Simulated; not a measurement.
**How far is this Sr3Bi from the hull?**

Theory: DFT PBE, scalar-relativistic, plane waves, PAW. All cells share a 420 eV cutoff and Γ-centred k meshes spaced at most about 0.3 Å⁻¹ (about 0.25 or finer for metals, 2π included). No spin polarisation.

The zero of energy is the elements' standard structures at the same level; no fitted shifts are applied.

All energies are static (0 K, no zero-point motion). These runs have no spin–orbit coupling, which can matter for Bi.

The competitors are the elements and 7 reference phases of this chemical system (from databases or known types: Sr11Bi10, Sr2Bi, Sr2Bi3, Sr3Bi, Sr4Bi3, Sr5Bi3, SrBi3), relaxed at the same level; other known phases may be missing.

The candidate was reached from: ScF3 type (R32).

```
Sr Bi
1.0
     3.87288    2.23601    4.16270
    -3.87288    2.23601    4.16270
     0.00000   -4.47201    4.16270
Sr Bi
3 1
Direct
  0.50000 0.18010 0.81990
  0.81990 0.50000 0.18010
  0.18010 0.81990 0.50000
  0.00000 0.00000 0.00000
```

Task: Into what would it decompose?

Result: Its formation energy is -0.306 eV/atom. The lowest competing mixture at this composition is this:

| phase | space group | source | share of atoms | ΔE_f (eV/atom) |
| --- | --- | --- | --- | --- |
| Sr | - | element | 0.3333 | 0.000 |
| Sr5Bi3 | P6_3/mcm (No. 193) | Materials Project | 0.6667 | -0.887 |

The mixture lies at -0.591 eV/atom, and the candidate lies 0.28 eV/atom above it (0.29 eV/atom from unrounded values). The candidate matches no cell in the subsets of the Crystallography Open Database and the Materials Project at hand. The margin is far too high for a likely synthesis.
